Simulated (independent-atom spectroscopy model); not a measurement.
Calculated for a thin film: kinematic factor at the mean atomic weight, Rutherford cross section in the laboratory frame with L'Ecuyer screening, area = atoms × cross section. Energy loss, isotope splitting and nuclear resonances are left out, resolution is ideal, and atoms about as light as the ion give no peak. Conditions: 2.3 MeV ⁴He ions, scattering angle 160°.

Task: Which composition gives this spectrum?

```
energy (keV)  relative intensity
        1413                68.9
        1544                98.1
        1767               100.0
```

In this model the signal per atom, relative to the largest, is 0.345 for the peak at 1413, 0.490 for the peak at 1544, 1.00 for the peak at 1767.

A. K₂CoS₂
B. KCo₂S₂
C. K₂Co₂S
D. K₆CoS₄

Result: A. Assignments: 1413 S, 1544 K, 1767 Co. Intensity over signal per atom gives S 68.9/0.345 ≈ 200, K 98.1/0.490 ≈ 200, Co 100.0/1.00 ≈ 100, in the ratio 2 : 2 : 1.
